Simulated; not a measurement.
In₂OS₂:
```xyz
5
Lattice="3.6468 0.0000 0.0000 -1.8234 3.1583 0.0000 0.0000 0.0000 38.0000" Properties=species:S:1:pos:R:3 pbc="T T F"
O      0.0000     2.1055    16.0135
In     1.8234     1.0528    16.5531
S      1.8234     1.0528    18.9803
In     0.0000     0.0000    20.6255
S      0.0000     2.1055    21.9865
```
The layer is periodic in x and y and isolated along z.

Relaxed with r²SCAN+D4.

Problem. All from DFT-r²SCAN+D4 with PAW potentials, unless another level is named. Give the electronic character.

Solution. metallic.

Problem. Next, the gap with spin–orbit coupling?

Solution. none.

Problem. Predict the work function.

Solution. 7.02 from the upper, 4.45 eV from the lower vacuum level.

Space group P3m1 (polar In2Se3 (zinc-blende-like, planes O-In-S-In-S)-type). The layer was typed in or built on a layer type; whether it exists free-standing was not checked. The cell was relaxed with r²SCAN+D4 under the symmetry of its start; its stability against distortions is not shown here. Scalar-relativistic: spin–orbit coupling is off unless named, which matters more the heavier the elements.

Potentials: the later of the program's two PAW sets.
